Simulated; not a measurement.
A starting guess for GaNi3N:

```yaml
crystal:
  lattice:
    - [3.68468, 0.00000, 0.00000]
    - [0.00000, 3.68468, 0.00000]
    - [0.00000, 0.00000, 3.68468]
  atoms:
    - { symbol: Ga, position: [0.00000, 0.00000, 0.00000] }
    - { symbol: N, position: [0.50000, 0.50000, 0.50000] }
    - { symbol: Ni, position: [0.00000, 0.50000, 0.50000] }
    - { symbol: Ni, position: [0.50000, 0.50000, 0.00000] }
    - { symbol: Ni, position: [0.50000, 0.00000, 0.50000] }
```

Spin-polarised; directions of the starting spins, atom by atom: 0 0 ↑ ↑ ↑.

Problem. What pressure does DFT-r²SCAN with PAW potentials find here?

Solution. 11.7 GPa.

Problem. Cell and atoms are relaxed under the start's symmetry. What changes?

Solution. The volume grows by 5.0 % and the energy changes by -17 meV/atom; space group Pm-3m. Structure at the end of this first relaxation, on a coarse k-mesh:
```yaml
crystal:
  lattice:
    - [3.74492, 0.00000, 0.00000]
    - [0.00000, 3.74492, 0.00000]
    - [0.00000, 0.00000, 3.74492]
  atoms:
    - { symbol: Ga, position: [0.00000, 0.00000, 0.00000] }
    - { symbol: N, position: [0.50000, 0.50000, 0.50000] }
    - { symbol: Ni, position: [0.00000, 0.50000, 0.50000] }
    - { symbol: Ni, position: [0.50000, 0.50000, 0.00000] }
    - { symbol: Ni, position: [0.50000, 0.00000, 0.50000] }
```

A made-up cell: these elements were put on the sites of a structure type; neither database checked (COD, Materials Project) lists it. Its standing as an ambient phase is unchecked. The r²SCAN relaxation kept the symmetry of its start; its stability against distortions is not shown here. The workflow began spin-polarised and lost its moments.

Potentials: the later of the program's two PAW sets.
